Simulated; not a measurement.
SiSe2 in space group Pa-3 (No. 205; Si on 4a, Se on 8c) at seven volumes, the unnamed program at the PBE level (PAW), the cubic cell held fixed and the atoms relaxed at each. One row is withheld.

```
V (Å³/atom)  P (GPa)
-----------  -------
18.141          8.45
18.739          5.14
19.337             ?
19.936          0.00
20.534         -2.00
21.132         -3.69
21.730         -5.11
```

Fit the shown pressures and predict the withheld one.

P = (3/2)B₀(x^(7/2) − x^(5/2))[1 + (3/4)(B′ − 4)(x − 1)] with x = (V₀/V)^(2/3). Least squares on the six rows gives V₀ = 19.934 Å³/atom, B₀ = 72.2 GPa, B′ = 4.58. At V = 19.337, x = 1.0205 and P = 2.35 GPa. The run itself gave 2.35 GPa.

The cell is a constructed one: a structure type filled with these elements; neither database checked (COD, Materials Project) lists it. COD files the formula under space group No. 72, so this cell is another polymorph or a model. Its standing as an ambient phase is unchecked. The cell was relaxed with PBE under the symmetry of its start; its stability against distortions is not shown here.

Potentials: the later of the program's two PAW sets.
